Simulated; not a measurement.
SrPt3P (space group P4/nmm)

```yaml
crystal:
  lattice:
    - [5.77689, 0.00000, 0.00000]
    - [0.00000, 5.77689, 0.00000]
    - [0.00000, 0.00000, 5.39530]
  atoms:
    - { symbol: Pt, position: [0.50000, 0.00000, 0.14188] }
    - { symbol: Pt, position: [0.00000, 0.50000, 0.85812] }
    - { symbol: Pt, position: [0.75000, 0.75000, 0.50000] }
    - { symbol: Pt, position: [0.75000, 0.25000, 0.50000] }
    - { symbol: Pt, position: [0.25000, 0.25000, 0.50000] }
    - { symbol: Pt, position: [0.25000, 0.75000, 0.50000] }
    - { symbol: Sr, position: [0.50000, 0.50000, 0.00000] }
    - { symbol: Sr, position: [0.00000, 0.00000, 0.00000] }
    - { symbol: P, position: [0.50000, 0.00000, 0.72824] }
    - { symbol: P, position: [0.00000, 0.50000, 0.27176] }
```

The slice is a (010) plane (indices of the conventional cell) through the point (0.500, 0.500, 0.000) (fractional; the origin of u and v), spanned by u = [001] and v = [100] in vectors of this cell: u (5.40 Å) and v (5.78 Å, at 90° to u). It covers one period; positions are fractions (u, v).

Method: PBEsol (plane waves to 420 eV, PAW, scalar-relativistic). k mesh 8×8×9. These are valence fields of a PAW run, semicore shells included where kept as valence: close to a nucleus they are smooth pseudo fields. Spin-orbit coupling is left out, though Pt is heavy. SrPt3P is run without spin polarisation. SrPt3P is a known superconductor with this distorted antiperovskite structure; the cell here is the computed one. SrPt3P was relaxed with its symmetry unable to fall.

**Question.** What is the ELF at the midpoint of the shortest Pt–P line in this plane (2.23 Å)?

**Answer.** 0.4.

**Question.** The ELF has a maximum in the middle third of the Pt–P line. Where, and how high?

**Answer.** 0.77, 1.4 Å from Pt.

**Question.** What is the valence density on the shortest Pt–P line in this plane (2.23 Å), at its midpoint?

**Answer.** 0.88 e/Å³.

**Question.** Predict the map of the electrostatic potential energy of an electron, from the cell's mean on the slice.

**Answer.** 
```tsv
v \ u	0.00	0.11	0.21	0.32	0.42	0.53	0.63	0.74	0.84	0.95
0.90	x	x	6.3	12.1	13.2	13.2	13.1	10.3	<6.0	x
0.75	8.7	9.8	10.7	11.2	10.2	9.8	11.9	12.0	9.9	8.6
0.60	<6.0	<6.0	x	x	<6.0	10.7	9.5	x	x	x
0.45	x	<6.0	x	x	x	10.5	7.9	x	x	x
0.30	9.5	10.5	8.3	8.1	9.4	9.9	11.6	10.0	6.3	7.8
0.15	x	<6.0	8.8	12.2	12.2	11.9	12.7	11.4	<6.0	<6.0
0.00	x	x	<6.0	11.9	14.0	14.3	13.4	9.0	x	x
```

Values: electrostatic potential energy of an electron, from the cell's mean, in eV. Points within 0.9 Å of a nucleus are blanked (x), as the pseudised field means little there. Values under 6 eV are set to 6. The zero, the cell's mean, hangs on the PAW cores.
